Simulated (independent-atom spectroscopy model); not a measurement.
## Electron backscattering and penetration of LaIr₃

Material: LaIr₃, density 15.969 g/cm³ (from a DFT-relaxed cell). Monte Carlo simulation with 6000 electron tracks, free-atom Dirac elastic cross sections and the Joy-Luo stopping power; no straggling, secondaries or channelling.

Beam tilt 0° from the normal.

```tsv
beam (keV)	backscatter coefficient	mean exit energy / beam energy	depth holding 99 % of tracks (nm)	median deposition depth (nm)	radius holding 90 % of exits (nm)
7	0.44	0.76	130	38	60
20	0.47	0.77	630	180	320
30	0.49	0.78	1200	340	590
```

Run: 1.8 s of CPU time on 1 thread of Intel(R) Xeon(R) Processor @ 2.60GHz (shared host), peak memory 0.87 GiB.
